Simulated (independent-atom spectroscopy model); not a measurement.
Angle-resolved photoemission from 0.34 nm Al₂O₃ on SrTiO₃

Calculated: angle-resolved photoelectron peak ratio of a uniform film on a substrate, with effective attenuation lengths from TPP-2M inelastic mean free paths (nominal band gaps) corrected for elastic scattering by the single-scattering albedo, Dirac-Hartree-Slater cross sections, magic-angle geometry in the dipole approximation. Angles are from the surface normal. Film Al₂O₃ (3.64 g/cm³) on SrTiO₃ (5.12 g/cm³), photon energy 1253.6 eV, peaks Al 2s (film) and Ti 2p3/2 (substrate).

Attenuation lengths: 2.47 nm for the film peak in the film, 1.82 nm for the substrate peak in the film and 1.37 nm in the substrate.

The ratio is R = R∞·[1 − exp(−d/(L_f cos θ))]/exp(−d/(L_s cos θ)), with L_f and L_s the first two lengths and R∞ = 0.6226 the ratio of the bulk signals, which holds the third.

```
emission angle (°)  film/substrate ratio
                 0                0.0966
                10                0.0983
                20                 0.104
                30                 0.114
                40                 0.131
                45                 0.144
                50                 0.161
                55                 0.184
```
